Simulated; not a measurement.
A trial form of Zn2SnN2

All numbers below come from an electronic-structure code, DFT PBE, scalar-relativistic, plane waves, PAW. Cutoff 420 eV, Gaussian smearing, Γ-centred meshes. Cell and atoms relax first on a coarse mesh, the cell is then made exact in the group found at 0.06 to 0.08 Å, and last on a converged mesh; the steps can't lower the symmetry of their start. No spin polarisation.

A trial structure of Zn2SnN2 was built thus: random cell by space group and Wyckoff sites (P3m1, No. 156). Lengths were set from tabulated atomic sizes, so they are only a guess.

```
Zn Sn N
1.0
     3.73681    0.00000    0.00000
    -1.86840    3.23617    0.00000
     0.00000    0.00000    6.72396
Zn Sn N
2 1 2
Direct
  0.00000 0.00000 0.01092
  0.66667 0.33333 0.04867
  0.33333 0.66667 0.46553
  0.66667 0.33333 0.36327
  0.66667 0.33333 0.68044
```

The zero of energy is the elements' standard structures at the same level (N₂ as a molecule); no fitted shifts are applied. The references include grey tin.

Problem. Describe the relaxed structure.

Solution. The symmetry stays P3m1 (No. 156). The volume per atom grows by 4.5 %, from 16.3 to 17.0 Å³. The shortest distance goes from 2.12 Å (Zn–N) to 1.85 Å (Zn–N). The ratio c/a of the conventional cell changes by a factor of 1.36. The end is written in a standard setting, so origin, axes and order of atoms can differ from the start's. Conventional cell: a = 3.423 Å, c = 8.374 Å. Zn on its first site is surrounded by 3 N at 2.00 Å; Zn on its second site is surrounded by 2 N at 1.85 Å; Sn is surrounded by 3 N at 2.24 Å; N on its first site is surrounded by 1 Zn at 1.85 Å and 3 Sn at 2.24 Å; N on its second site is surrounded by 1 Zn at 1.85 Å and 3 Zn at 2.00 Å.

Space group P3m1 (No. 156). a = 3.423 Å, b = 3.423 Å, c = 8.374 Å, α = 90.00°, β = 90.00°, γ = 120.00°
| atom | site | symmetry | x | y | z |
| --- | --- | --- | --- | --- | --- |
| Zn | 1a | 3m. | 0.0000 | 0.0000 | 0.8388 |
| Zn | 1c | 3m. | 0.6667 | 0.3333 | 0.0952 |
| Sn | 1b | 3m. | 0.3333 | 0.6667 | 0.4437 |
| N | 1c | 3m. | 0.6667 | 0.3333 | 0.3167 |
| N | 1c | 3m. | 0.6667 | 0.3333 | 0.8745 |

Problem. How does it come out in energy, and is it a metal?

Solution.

| Property | Result |
| --- | --- |
| Formation energy | +0.201 eV/atom |
| Gap on the 12×12×4 mesh of the 5-atom cell | 0.25 eV |

A positive value: parting into the elements would lower its energy.

The last run used Gaussian smearing of 0.01 eV. No dispersion correction is applied, so the spacing and binding between layers, chains or molecules are poorly described. Kohn–Sham gaps at this level usually fall short of measured ones. Small gaps are read on the mesh alone, and bands can cross between its points. A structure relaxed within its symmetry needn't be a true minimum.

Cost: 3 of the runs behind this (inputs of 5 atoms; 1 unconverged or failed) lasted 10 to 37 s of wall time each, on one thread of Intel Xeon 6975P-C (Granite Rapids). Launch command: `dft run input.yaml --threads 1 --pin off --max-ram 2560MiB --backend cpu --events-out ev --progress --plain --runs-dir out`. The hosts were shared, so the times are rough. The program was a development build.
